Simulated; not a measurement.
La₂O₃ (space group P-3m1)

```
La2O3
1.0
    3.90615     0.00000     0.00000
   -1.95308     3.38283     0.00000
    0.00000     0.00000     6.03988
La O
2 3
Direct
  0.66667   0.33333   0.24537
  0.33333   0.66667   0.75463
  0.33333   0.66667   0.35398
  0.66667   0.33333   0.64602
  0.00000   0.00000   0.00000
```

The volume is varied about the relaxed value V₀ at fixed cell shape. The atoms relax within the cell's symmetry.

Calculation: PBEsol (plane waves to 420 eV, PAW, scalar-relativistic). k mesh 8×8×5 (Γ-centred), Fermi-Dirac smearing 0.05 eV. Stress and pressure are positive under compression. La2O3 is run without spin polarisation. La2O3 was relaxed with its symmetry unable to fall. The relaxation of La2O3 began in C2/m and ended in this group.

At one point of the scan the stress tensor (GPa) is:

```
  -11.0      0.0      0.0
    0.0    -11.0      0.0
    0.0      0.0     -7.9
```

Problem. Which point is it?
A) V/V₀ = 1.050
B) V/V₀ = 1.083
C) V/V₀ = 1.100
D) V/V₀ = 1.017

Solution. C, V/V₀ = 1.100

(A scan under strain: stresses follow from slopes of the energy per volume, elastic moduli from its curvatures.)
